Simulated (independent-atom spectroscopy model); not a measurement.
Line intensities are computed for a thin foil, without absorption or detector efficiency. Only a fixed set of main lines is modelled (Kα, Kβ; from Sc Lℓ, Lη, Lα, Lβ1-4,6,15, Lγ1-3; from Gd Mα and Mβ, which are rough), and Siegbahn partners within 80 eV are merged at their weighted mean. Lines under 0.5 % are left out. Conditions: 120 keV beam, spectrum up to 10 keV.

Task: Every element of the compound shows at least one peak. Which elements are present, and in what ratio?

```
energy (keV)  relative intensity
       0.277                25.5
       0.525               100.0
       1.582                54.6
       1.633                15.2
       3.313                30.7
       3.590                 3.6
       6.753                 1.2
       7.650                27.9
       8.607                 2.3
       8.709                11.9
       8.847                 3.0
       9.048                 4.8
```

In this model the signal per atom, relative to the largest, is 0.233 for the peak at 0.277, 0.305 for the peak at 0.525, 1.00 for the peak at 1.582, 0.563 for the peak at 3.313.

Result: KLuC₂O₆. Assignments: 0.277 C Kα1,2, 0.525 O Kα1,2, 1.582 Lu Mα1,2, 1.633 Lu Mβ, 3.313 K Kα1,2, 3.590 K Kβ1,3, 6.753 Lu Lℓ, 7.650 Lu Lα1,2, 8.607 Lu Lβ4, 8.709 Lu Lβ1, 8.847 Lu Lβ3, 9.048 Lu Lβ2,15. Intensity over signal per atom gives C 25.5/0.233 ≈ 110, O 100.0/0.305 ≈ 330, Lu 54.6/1.00 ≈ 55, K 30.7/0.563 ≈ 55, in the ratio 2 : 6 : 1 : 1.
